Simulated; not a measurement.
Straining Zr$_{3}$Ag

Method: DFT PBEsol, scalar-relativistic, plane waves, PAW. Run with 420 eV cutoff, 12×12×12 k-mesh, Gaussian smearing of 0.10 eV, no spin polarisation.

The relaxed crystal:

```yaml
crystal:
  lattice:
    - [4.34247, 0.00000, 0.00000]
    - [0.00000, 4.34247, 0.00000]
    - [0.00000, 0.00000, 4.34247]
  atoms:
    - { symbol: Zr, position: [0.50000, 0.50000, 0.00000] }
    - { symbol: Zr, position: [0.00000, 0.50000, 0.50000] }
    - { symbol: Zr, position: [0.50000, 0.00000, 0.50000] }
    - { symbol: Ag, position: [0.00000, 0.00000, 0.00000] }
```

Deformation: uniaxial strain along c, with the lengths of a and b and the atoms relaxed and the angles held, all within the symmetry that the strain leaves. Energies are extrapolated to zero smearing.

```
strain (%)  ΔE (meV/atom) a (Å) b (Å) c (Å)
      -3.0            2.8  4.399  4.399  4.212
      -2.0            1.3  4.380  4.380  4.256
      -1.0            0.3  4.361  4.361  4.299
      +0.0            0.0  4.342  4.342  4.342
      +1.0            0.3  4.325  4.325  4.386
      +2.0            1.4  4.308  4.308  4.429
      +3.0            3.2  4.291  4.291  4.473
```

Problem. What stiffness (1/V) d²E/dε² at zero strain does a cubic fit over all points give?

Solution. A cubic fit gives (1/V) d²E/dε² = 51 GPa at zero strain (Young's modulus along this axis, angles held).

Problem. How does the free axis a answer a small strain?

Solution. Between the innermost points its strain is -0.42 times the applied one.

Wall-clock times with 4 atoms in the input, where recorded: PBEsol single point, 10 s; PBEsol cell relaxation (6 runs), 1.8 to 2.5 min each. They ran on one thread of Arm Neoverse V1. Launch command: `dft run input.yaml --threads 1 --pin off --max-ram 2560MiB --backend cpu --events-out ev --progress --plain --runs-dir out`. Each time covers all that its run computed. The hosts were shared, so the times are rough. The program was a development build.
